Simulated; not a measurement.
## PaOs₃ in the AuCu3-type structure

Level of theory: DFT, PBE, scalar-relativistic, collinear spin; plane waves to 420 eV with PAW datasets, 6×6×3 k-mesh, Gaussian smearing of 0.05 eV; PAW files: the program's generated set soft_2.

```yaml
crystal:
  lattice:
    - [4.07437, 0.00000, 0.00000]
    - [0.00000, 4.07437, 0.00000]
    - [0.00000, 0.00000, 8.14873]
  atoms:
    - { symbol: Pa, position: [0.00000, 0.00000, 0.00000] }
    - { symbol: Os, position: [0.00000, 0.50000, 0.25000] }
    - { symbol: Os, position: [0.50000, 0.50000, 0.00000] }
    - { symbol: Os, position: [0.50000, 0.00000, 0.25000] }
    - { symbol: Pa, position: [0.00000, 0.00000, 0.50000] }
    - { symbol: Os, position: [0.00000, 0.50000, 0.75000] }
    - { symbol: Os, position: [0.50000, 0.50000, 0.50000] }
    - { symbol: Os, position: [0.50000, 0.00000, 0.75000] }
```

The start was a prototype's sites filled with these elements, not a measured cell.

Starting moments: Pa 0.05 μB on each such atom, all parallel.

The cell above (space group Pm-3m at a tolerance of 0.05 Å) comes from a relaxation within its symmetry on a finer mesh. All atoms were then moved at random (spread 0.10 Å) and the cell was relaxed without symmetry at fixed volume.

Task: What does it relax into?

Result: It returns: the energy ends within 0.1 meV/atom of the undisturbed cell and space group Pm-3m is found again (tolerance 0.05 Å). The test covers only distortions that fit this cell.

For elements this heavy, spin–orbit coupling would shift levels and gaps; it isn't included here. The starting moments died out; a magnetic state reached from other starts isn't excluded. The k-mesh is coarse, so small energy differences aren't converged.

Wall time of the runs with 8 atoms in the input, where recorded: PBE single point, 58 s; PBE fixed-volume relaxation, 12 min. They ran on 2 threads (processor not recorded). This isn't a like-for-like benchmark. The program was a development build.
